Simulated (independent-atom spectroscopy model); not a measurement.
Calculated for a thin film: kinematic factor at the mean atomic weight, Rutherford cross section in the laboratory frame with L'Ecuyer screening, area = atoms × cross section. Energy loss, isotope splitting and nuclear resonances are left out, resolution is ideal, and atoms about as light as the ion give no peak. Conditions: 1 MeV ⁴He ions, scattering angle 150°.

Q: Which composition gives this spectrum?

```tsv
energy (keV)	relative intensity
807	37.6
926	100.0
```

In this model the signal per atom, relative to the largest, is 0.161 for the peak at 807, 1.00 for the peak at 926.

A. GaPt₃
B. Ga₃Pt₂
C. Ga₃Pt₅
D. Ga₇Pt₃

A: D. Assignments: 807 Ga, 926 Pt. Intensity over signal per atom gives Ga 37.6/0.161 ≈ 230, Pt 100.0/1.00 ≈ 100, in the ratio 7 : 3.
